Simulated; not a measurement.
One crystal and one scan (scan of one atom of the cell) at two levels, r2SCAN+rVV10 (plane waves to 500 eV, PAW, scalar-relativistic) and PBE-D3(BJ) (plane waves to 420 eV, PAW, scalar-relativistic), each from its own relaxed cell and on its own mesh. The cell shown is that of r2SCAN+rVV10.

Starting cell, hypothetical Ga (space group Fmmm):

```xyz
2
Lattice="0.0000 2.5302 5.1295 1.3713 0.0000 5.1295 1.3713 2.5302 0.0000" Properties=species:S:1:pos:R:3 pbc="T T T"
Ga     1.3713     2.5302     8.9351
Ga     1.3713     2.5302     1.3240
```

In this cell atom 1 (Ga, nearest neighbour Ga at 2.648 Å; its periodic images, 2.74 Å or more away, move with it) is moved by s along Cartesian [111], unit vector (0.577, 0.577, 0.577); all other atoms and the cell stay fixed.

The energy includes the smearing's −TS. Ga was placed on the black-P prototype; in this space group it isn't among the measured cells at hand, so it is a hypothetical phase, unless it forms under other conditions. Ga was relaxed with its symmetry unable to fall. The relaxation of Ga began in Cmce and ended in this group. With partly filled bands, energies and forces of such displacements shift with the k mesh and the smearing. Percentages come from the unrounded values.

Results of r2SCAN+rVV10:

| Quantity | Result |
|---|---|
| Lattice constant a (Å) | 2.743 |
| Lattice constant b (Å) | 5.060 |
| Lattice constant c (Å) | 10.26 |
| Relaxed volume (Å³/atom) | 17.80 |
| Force constant k = d²E/ds² at s = 0 (finite differences) (eV/Å²) | 1.73 |
| Shape of the curve | a single well with its minimum at or next to zero displacement |

### Question
What does PBE-D3(BJ) give for the same quantities?

### Answer
| quantity | PBE-D3(BJ) | r2SCAN+rVV10 − PBE-D3(BJ) |
|---|---|---|
| Lattice constant a (Å) | 2.787 | -0.044 (-1.6 %) |
| Lattice constant b (Å) | 5.032 | +0.028 (+0.6 %) |
| Lattice constant c (Å) | 10.37 | -0.11 (-1.0 %) |
| Relaxed volume (Å³/atom) | 18.18 | -0.38 (-2.1 %) |
| Force constant k = d²E/ds² at s = 0 (finite differences) (eV/Å²) | 1.50 | +0.23 (+15 %) |

r2SCAN+rVV10 gives the higher value for: lattice constant b; force constant k = d²E/ds² at s = 0. r2SCAN+rVV10 gives the lower value for: lattice constant a; lattice constant c; relaxed volume. Both give the same shape of the curve: a single well with its minimum at or next to zero displacement.

(A displaced cell: forces are minus the slopes of the energy, force constants its curvatures, and phonons follow from these.)
